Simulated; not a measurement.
Data:

TaTe:
```cif
data_TaTe
_chemical_formula_sum 'Ta1 Te1'
_space_group_name_H-M_alt 'Pm-3m'
_space_group_IT_number 221
_space_group_name_Hall '-P 4 2 3'
_cell_length_a 3.37740
_cell_length_b 3.37740
_cell_length_c 3.37740
_cell_angle_alpha 90.000
_cell_angle_beta 90.000
_cell_angle_gamma 90.000
loop_
_atom_site_label
_atom_site_type_symbol
_atom_site_symmetry_multiplicity
_atom_site_Wyckoff_symbol
_atom_site_fract_x
_atom_site_fract_y
_atom_site_fract_z
_atom_site_occupancy
Ta1 Ta 1 a 0.00000 0.00000 0.00000 1
Te1 Te 1 b 0.50000 0.50000 0.50000 1
```

This is the PBEsol-relaxed structure.

### Question
All from PBEsol (plane waves, PAW), unless another level is named. Give the electronic character.

### Answer
metallic (no gap).

### Question
Predict the formation energy from the elements (no fitted shifts).

### Answer
0.098 eV/atom.

### Question
Give the density of states at the Fermi level.

### Answer
1.1 states/eV per atom (mean over ±0.08 eV).

### Question
Next, the gap with spin–orbit coupling?

### Answer
none (metallic).

The start of the workflow was typed in or built on a structure type; neither database checked (COD, Materials Project) lists it. Its standing as an ambient phase is unchecked. The cell was relaxed with PBEsol under the symmetry of its start; of distortions, only those at the zone centre were tested. No spin polarisation was allowed. With an odd number of electrons in the cell and no spin polarisation, the count alone makes it a metal. The references are the lowest solids computed at this level, not always the standard phases. Scalar-relativistic: spin–orbit coupling is off unless named, which matters more the heavier the elements.

Potentials: the earlier of the program's two PAW sets. The files were generated under PBE; for other functionals the program regenerates the frozen cores, and for LDA and PBEsol the local potential too.
